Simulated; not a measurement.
# Ge started on a Si site in diamond Si, 64 atoms, charge −1

These are results of an electronic-structure code, DFT, PBEsol, PAW, plane waves, not measurements.

Command (of this form; memory limits and the device number are left out):

```sh
dft run in.yaml --threads 2 --pin off --runs-dir r --events-out ev --progress --plain --backend cuda
```

The input less its lattice and atoms (starting moments on atoms near the defect: 1 μB in all):

```yaml
crystal:
  symmetry: { detect: false }
kpoints:
  mp_grid: { grid: [1, 1, 1], shift: [0.25, 0.25, 0.25] }
hamiltonian:
  xc: pbesol
total_charge: -1
magnetization:
  spin_polarized: true
scf:
  occupations: { method: fermi_dirac, width: 0.01 }
relax:
  f_tol: 0.03
  max_steps: 80
  escape_saddle: false
  adjacent_minimum: "off"
output:
  forces: true
  eigenvalues: true
  populations: true
  charged_corrections: { epsilon: 11.7 }
```

Start:

```xyz
64
Lattice="10.8656 0.0000 0.0000 0.0000 10.8656 0.0000 0.0000 0.0000 10.8656" Properties=species:S:1:pos:R:3 pbc="T T T"
Si   10.8601    0.0025    0.0131
Si    0.0072    0.0252    5.4141
Si   10.8426    5.4253    0.0278
Si    0.0211    5.4577    5.4358
Si    5.4576   10.8585    0.0029
Si    5.4504   10.8428    5.4014
Si    5.4319    5.4369   10.8366
Si    1.3623    1.3365    1.3478
Si    1.3583    1.3728    6.7779
Si    1.3547    6.7844    1.3737
Si    1.3738    6.7779    6.7982
Si    6.7680    1.3328    1.3416
Si    6.7739    1.3767    6.8012
Si    6.7817    6.7858    1.4030
Si    6.8025    6.8188    6.7909
Si    2.7006    2.6909    0.0103
Si    2.7147    2.7348    5.4484
Si    2.7075    8.1452   10.8518
Si    2.7189    8.1379    5.4714
Si    8.1579    2.7110    0.0315
Si    8.1264    2.6905    5.4543
Si    8.1664    8.1425   10.8486
Si    8.1595    8.1578    5.4304
Si    4.0842    4.0642    1.3409
Si    4.0867    4.0766    6.7774
Si    4.0748    9.5216    1.3532
Si    4.0686    9.4808    6.8190
Si    9.4672    4.0824    1.3686
Si    9.5280    4.0588    6.8093
Si    9.5205    9.5154    1.3531
Si    9.4728    9.5407    6.8059
Si    2.7112    0.0206    2.7272
Si    2.7361   10.8307    8.1552
Si    2.7025    5.4564    2.7125
Si    2.7301    5.4442    8.1618
Si    8.1455    0.0055    2.7338
Si    8.1676   10.8489    8.1295
Si    8.1342    5.4207    2.7111
Si    8.0921    5.4473    8.1571
Si    4.1006    1.3431    4.0477
Si    4.0789    1.3603    9.5582
Si    4.0957    6.8083    4.0848
Si    4.0606    6.7814    9.4953
Si    9.5256    1.3360    4.1209
Si    9.5072    1.3670    9.5100
Si    9.5292    6.7768    4.0701
Si    9.4953    6.8350    9.5461
Si    0.0005    2.7110    2.7299
Si   10.8461    2.7450    8.1561
Si    0.0057    8.1196    2.6735
Si   10.8521    8.1498    8.1366
Si    5.4446    2.6896    2.6883
Si    5.4352    2.6971    8.1178
Si    5.4453    8.2015    2.7330
Si    5.4432    8.1530    8.1367
Si    1.3608    4.0810    4.0946
Si    1.3687    4.0943    9.5744
Si    1.3274    9.4877    4.0928
Si    1.3659    9.4873    9.5540
Si    6.8058    4.0814    4.0782
Si    6.7868    4.0717    9.4925
Si    6.7847    9.5368    4.0716
Si    6.8159    9.5229    9.5111
Ge    5.4656    5.4163    5.4159
```

Steps:

```json
{"step": "start", "energy less the first (eV)": "0.000", "largest force component (eV/Å)": "0.855"}
{"step": "1", "energy less the first (eV)": "-0.498", "largest force component (eV/Å)": "0.212"}
{"step": "2", "energy less the first (eV)": "-0.543", "largest force component (eV/Å)": "0.093"}
{"step": "3", "energy less the first (eV)": "-0.550", "largest force component (eV/Å)": "0.011"}
```

A structure on the way, about -0.50 eV from the start:

```xyz
64
Lattice="10.8656 0.0000 0.0000 0.0000 10.8656 0.0000 0.0000 0.0000 10.8656" Properties=species:S:1:pos:R:3 pbc="T T T"
Si    0.0044   10.8643    0.0079
Si   10.8644    0.0078    5.4268
Si    0.0008    5.4280    0.0066
Si    0.0068    5.4320    5.4339
Si    5.4415    0.0040    0.0027
Si    5.4373   10.8591    5.4219
Si    5.4246    5.4268   10.8619
Si    1.3565    1.3570    1.3648
Si    1.3588    1.3578    6.7939
Si    1.3584    6.7924    1.3717
Si    1.3547    6.7850    6.8012
Si    6.7889    1.3570    1.3579
Si    6.7857    1.3681    6.8012
Si    6.7912    6.7897    1.3713
Si    6.8148    6.8115    6.8143
Si    2.7054    2.7047    0.0028
Si    2.7097    2.7158    5.4402
Si    2.7075    8.1456   10.8580
Si    2.7072    8.1503    5.4548
Si    8.1537    2.7136   10.8645
Si    8.1534    2.7036    5.4464
Si    8.1596    8.1420   10.8626
Si    8.1611    8.1550    5.4376
Si    4.0706    4.0689    1.3589
Si    4.0619    4.0570    6.8112
Si    4.0764    9.5099    1.3553
Si    4.0726    9.5106    6.7999
Si    9.4994    4.0748    1.3566
Si    9.5179    4.0761    6.8053
Si    9.5125    9.5128    1.3623
Si    9.5049    9.5258    6.8076
Si    2.7143    0.0036    2.7186
Si    2.7204   10.8578    8.1521
Si    2.7081    5.4352    2.7130
Si    2.7150    5.4381    8.1637
Si    8.1472   10.8642    2.7235
Si    8.1507   10.8586    8.1491
Si    8.1484    5.4243    2.7112
Si    8.1463    5.4352    8.1606
Si    4.0778    1.3567    4.0728
Si    4.0754    1.3630    9.5221
Si    4.0591    6.8161    4.0680
Si    4.0763    6.7923    9.5073
Si    9.5181    1.3531    4.0879
Si    9.5200    1.3605    9.5097
Si    9.5207    6.7905    4.0779
Si    9.5118    6.8037    9.5270
Si   10.8638    2.7207    2.7205
Si   10.8629    2.7232    8.1448
Si    0.0051    8.1451    2.7043
Si   10.8608    8.1489    8.1512
Si    5.4299    2.7053    2.7062
Si    5.4354    2.7075    8.1500
Si    5.4364    8.1648    2.7175
Si    5.4326    8.1579    8.1430
Si    1.3618    4.0758    4.0842
Si    1.3598    4.0738    9.5265
Si    1.3513    9.5059    4.0866
Si    1.3621    9.5047    9.5214
Si    6.8146    4.0556    4.0681
Si    6.7921    4.0832    9.5074
Si    6.7905    9.5129    4.0807
Si    6.7982    9.5099    9.5191
Ge    5.4386    5.4245    5.4260
```

End:

```
Si Ge
1.0
    10.86558    0.00000    0.00000
     0.00000   10.86558    0.00000
     0.00000    0.00000   10.86558
Si Ge
63 1
Direct
  0.99981 0.99963 0.99997
  0.99974 0.99966 0.49998
  0.99973 0.49965 0.00010
  0.99978 0.49968 0.50004
  0.49990 0.99965 0.99993
  0.49980 0.99970 0.49988
  0.49980 0.49971 0.00000
  0.12536 0.12535 0.12589
  0.12526 0.12513 0.62568
  0.12521 0.62535 0.12562
  0.12534 0.62535 0.62595
  0.62547 0.12508 0.12551
  0.62536 0.12535 0.62581
  0.62534 0.62529 0.12600
  0.62757 0.62746 0.62792
  0.25006 0.24989 0.00003
  0.24971 0.24950 0.49982
  0.25016 0.74994 0.99996
  0.24948 0.75049 0.50004
  0.75017 0.24999 0.99994
  0.75060 0.24948 0.50004
  0.75009 0.74994 0.00019
  0.75069 0.75053 0.50008
  0.37502 0.37507 0.12568
  0.37309 0.37315 0.62753
  0.37506 0.87538 0.12545
  0.37510 0.87507 0.62568
  0.87522 0.37499 0.12559
  0.87501 0.37507 0.62582
  0.87506 0.87503 0.12584
  0.87529 0.87537 0.62589
  0.25004 0.99959 0.25047
  0.25017 0.99962 0.75042
  0.24964 0.49958 0.25005
  0.24951 0.49947 0.75109
  0.75009 0.99961 0.25052
  0.75005 0.99961 0.75055
  0.75053 0.49949 0.25012
  0.75062 0.49972 0.75112
  0.37520 0.12541 0.37516
  0.37518 0.12521 0.87557
  0.37319 0.62733 0.37345
  0.37516 0.62542 0.87525
  0.87537 0.12521 0.37536
  0.87518 0.12546 0.87526
  0.87513 0.62541 0.37535
  0.87539 0.62558 0.87572
  0.99964 0.25014 0.25043
  0.99970 0.25011 0.75028
  0.99965 0.75008 0.25044
  0.99959 0.75022 0.75050
  0.49968 0.24966 0.24976
  0.49961 0.24968 0.75083
  0.49956 0.75071 0.24990
  0.49973 0.75068 0.75086
  0.12546 0.37496 0.37541
  0.12517 0.37483 0.87574
  0.12523 0.87518 0.37539
  0.12566 0.87491 0.87535
  0.62726 0.37291 0.37351
  0.62550 0.37491 0.87540
  0.62553 0.87490 0.37537
  0.62567 0.87505 0.87566
  0.49996 0.49988 0.50013
```

The run converged.

Time: 69 s of wall time on one NVIDIA H100 with 2 processor threads, on a host shared with other runs; peak host memory 1.4 GiB.

(1) How much energy did the relaxation gain, and which atom moved most?

The moment started at 1 μB and ended at 1.0 μB; no other spin state is shown. The one k point has no symmetry partners, which can distort the end along one axis.

Answers

(1) 0.55 eV in 3 steps, from a start with small random displacements; atom 39 (Si) moved 0.07 Å, the median atom 0.03 Å (drift of the whole cell removed).
